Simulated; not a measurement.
# Y2BeAlBO7: O-17 NMR of the central transition

Cell: a computed structure from the Materials Project (it need not be an observed phase), taken as it stands.

```cif
data_Y2BeAlBO7
_symmetry_space_group_name_H-M 'P2_1'
_symmetry_Int_Tables_number 4
_cell_length_a 4.7549
_cell_length_b 7.3788
_cell_length_c 7.3861
_cell_angle_alpha 90.000
_cell_angle_beta 90.261
_cell_angle_gamma 90.000
loop_
_atom_site_label
_atom_site_type_symbol
_atom_site_symmetry_multiplicity
_atom_site_Wyckoff_symbol
_atom_site_fract_x
_atom_site_fract_y
_atom_site_fract_z
Y1 Y 2 a 0.4916 0.6624 0.5775
Y3 Y 2 a 0.4938 0.3352 0.9043
Be Be 2 a 0.0550 0.8645 0.3858
Al Al 2 a 0.9997 0.4980 0.2477
B B 2 a 0.0643 0.1362 0.1138
O11 O 2 a 0.7926 0.5815 0.0644
O13 O 2 a 0.7805 0.4229 0.4218
O15 O 2 a 0.2217 0.6729 0.3208
O17 O 2 a 0.2046 0.3158 0.1624
O19 O 2 a 0.7210 0.8600 0.3862
O21 O 2 a 0.7585 0.1415 0.1048
O23 O 2 a 0.8197 0.5090 0.7551
```

One atom of each set is listed.

Method: Kohn–Sham DFT, r2SCAN, plane waves and PAW, scalar-relativistic, 500 eV cutoff, Γ-centred 5×3×3 k-points, Fermi–Dirac smearing 0.02 eV.

O-17 has I = 5/2 and Q = -25.58 mb (Pyykkö 2018); at 35.2 T its Larmor frequency is ν₀ = 203.3 MHz. Only the quadrupole interaction is simulated: positions count from each site's isotropic chemical shift, and J coupling is left out, as are shift anisotropy and dipolar coupling, which fast spinning averages.

Q: What does the O-17 spectrum (fast magic-angle spinning) show for each site?

A: 

```json
{"site": "O11", "first shell": "1 B at 1.54 Å, 1 Al at 1.78 Å, angle 120°; also 2 Y at 2.33–2.59 Å", "C_Q (MHz)": "-3.36", "η": "0.25", "P_Q (MHz)": "3.39", "δ_QIS (ppm)": "-1.67", "breadth (kHz)": "0.773"}
{"site": "O13", "first shell": "1 Be at 1.68 Å, 1 Al at 1.75 Å, angle 115°; also 2 Y at 2.32–2.52 Å", "C_Q (MHz)": "-0.855", "η": "0.86", "P_Q (MHz)": "0.955", "δ_QIS (ppm)": "-0.132", "breadth (kHz)": "0.0605"}
{"site": "O15", "first shell": "1 Be at 1.69 Å, 1 Al at 1.75 Å, angle 115°; also 2 Y at 2.29–2.46 Å", "C_Q (MHz)": "0.845", "η": "0.83", "P_Q (MHz)": "0.938", "δ_QIS (ppm)": "-0.128", "breadth (kHz)": "0.0586"}
{"site": "O17", "first shell": "1 B at 1.53 Å, 1 Al at 1.78 Å, angle 120°; also 2 Y at 2.36–2.65 Å", "C_Q (MHz)": "-3.39", "η": "0.30", "P_Q (MHz)": "3.44", "δ_QIS (ppm)": "-1.72", "breadth (kHz)": "0.800"}
{"site": "O19", "first shell": "1 Be at 1.59 Å; also 3 Y at 2.31–2.46 Å, 2 Al at 3.15–3.17 Å, 1 B at 3.30 Å", "C_Q (MHz)": "0.785", "η": "0.95", "P_Q (MHz)": "0.896", "δ_QIS (ppm)": "-0.117", "breadth (kHz)": "0.0524"}
{"site": "O21", "first shell": "1 B at 1.46 Å; also 3 Y at 2.41–2.64 Å, 2 Al at 3.04–3.06 Å, 1 Be at 3.23 Å", "C_Q (MHz)": "-3.83", "η": "0.07", "P_Q (MHz)": "3.84", "δ_QIS (ppm)": "-2.14", "breadth (kHz)": "0.949"}
{"site": "O23", "first shell": "1 B at 1.46 Å, 1 Be at 1.61 Å, angle 136°; also 2 Y at 2.30–2.33 Å", "C_Q (MHz)": "-3.40", "η": "0.23", "P_Q (MHz)": "3.43", "δ_QIS (ppm)": "-1.71", "breadth (kHz)": "0.788"}
```

δ_QIS = −(ν_Q²/30ν₀²)[I(I+1) − 3/4](1 + η²/3) × 10⁶ ppm with ν_Q = 3|C_Q|/[2I(2I−1)]; it falls as 1/B₀² in ppm, and the breadth as 1/B₀ in kHz.

At O11, O17 and O23 V_zz points along the shorter of its two bonds, to B (within 9°) in each case. At O21 V_zz points along its bond to B (within 5°).

At this cell the r2SCAN pressure is -5 GPa, so with r2SCAN the cell would shrink if it were relaxed. The entry's cell may itself be off. The largest force is 0.3 eV/Å, so the atoms aren't at the calculated equilibrium and relaxing them would move these values.

Timing: the run behind this (24 atoms in its input) needed 1.8 min on one thread of Intel Xeon Platinum 8259CL (Skylake/Cascade Lake). Launch command: `dft run input.yaml --threads 1 --pin off --max-ram 2560MiB --backend cpu --events-out ev --progress --plain --runs-dir out`. The host was shared, and the program was a development build.
